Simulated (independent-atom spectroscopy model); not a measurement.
Model calculation of the refractive index n = 1 − δ + i β from Henke atomic scattering factors, independent atoms; the tables cover 30 eV to 30 keV.

The intended calculation: LaAgSb₂, density 7.945 g/cm³, photon energy 9251.7 eV.

Question: The run returned δ = 1.619e-02 and β = 1.579e-03. What was wrong with the input?

Answer: The density was typed in kg/m³, 1000 times too large, and δ and β scale with it. The sound input gives δ = 1.619e-05 and β = 1.579e-06. The typed input was:

```yaml
formula: LaAgSb2
density: 7945   # g/cm3
photon_energy: 9251.7   # eV
```
